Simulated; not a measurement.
Al₂O₃:
```xyz
10
Lattice="2.4043 1.3881 4.3750 -2.4043 1.3881 4.3750 0.0000 -2.7762 4.3750" Properties=species:S:1:pos:R:3 pbc="T T T"
Al     0.0000     0.0000     1.9409
Al     0.0000     0.0000    11.1840
Al     0.0000     0.0000     4.6216
Al     0.0000     0.0000     8.5033
O      0.9321     1.3881     7.6562
O     -0.9321    -1.3881     5.4687
O     -1.6682     0.1131     7.6562
O      1.6682    -0.1131     5.4687
O      0.7361    -1.5012     7.6562
O     -0.7361     1.5012     5.4687
```

Relaxed with PBE. Special points in fractions of this cell's reciprocal vectors: Γ (0.000, 0.000, 0.000); T (0.500, 0.500, 0.500); H2 (0.766, 0.234, 0.500); H0 (0.500, -0.234, 0.234); L (0.500, 0.000, 0.000); S0 (0.367, -0.367, 0.000); S2 (0.633, 0.000, 0.367); F (0.500, 0.000, 0.500).

Problem. List the band energies nearest the valence-band maximum at these points for DFT-PBE with PAW potentials.

Solution. In eV from the valence-band maximum; about four levels below and three above (degenerate sets whole), none deeper than 8.9 eV; points with the same levels are listed once.

```tsv
k	below	above
Γ	-0.46 -0.46 -0.03 -0.03 0.00	5.85 8.92 10.39
T	-0.35 -0.35 -0.35 -0.35	8.36 8.36 10.87 10.87
H2	-0.80 -0.80 -0.47 -0.47	9.42 9.42 9.83 9.83
L	-0.86 -0.86 -0.25 -0.25	9.14 9.14 9.37 9.37
S0	-0.84 -0.80 -0.52 -0.26	9.19 9.26 9.50
F	-0.96 -0.87 -0.70 -0.23	9.36 9.50 9.62
```

Space group R-3c (corundum). Symmetry was held in the PBE relaxation.

Potentials: the later of the program's two PAW sets.
